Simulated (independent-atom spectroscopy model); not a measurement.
# Ion backscattering of MgSbF₆

Material: MgSbF₆, density 3.542 g/cm³ (from a DFT-relaxed cell). Calculated for a thin film: kinematic factor at the mean atomic weight, Rutherford cross section in the laboratory frame with L'Ecuyer screening, area = atoms × cross section. Energy loss, isotope splitting and nuclear resonances are left out, resolution is ideal, and atoms about as light as the ion give no peak.

Input settings:

```yaml
task: "rbs"
elements: ["Mg", "Sb", "F"]
counts: [1, 1, 6]
density: 3.542   # g/cm^3
ion: "He"
ion_energy: 2.0   # MeV
scattering_angle: 165   # deg
```

Conditions: 2 MeV ⁴He ions, scattering angle 165°.

| energy (keV) | assignment | relative intensity | kinematic factor | cross section (b/sr) |
| --- | --- | --- | --- | --- |
| 862 | F | 17.3 | 0.4312 | 0.0994 |
| 1040 | Mg | 5.3 | 0.5202 | 0.183 |
| 1757 | Sb | 100.0 | 0.8787 | 3.45 |

Question: How do the shares of the listed intensity compare with the atomic fractions?

Answer: Sb: 81.6 % of the intensity, 12.5 % of the atoms; F: 14.1 % of the intensity, 75.0 % of the atoms; Mg: 4.3 % of the intensity, 12.5 % of the atoms. The Rutherford cross section grows roughly as Z².
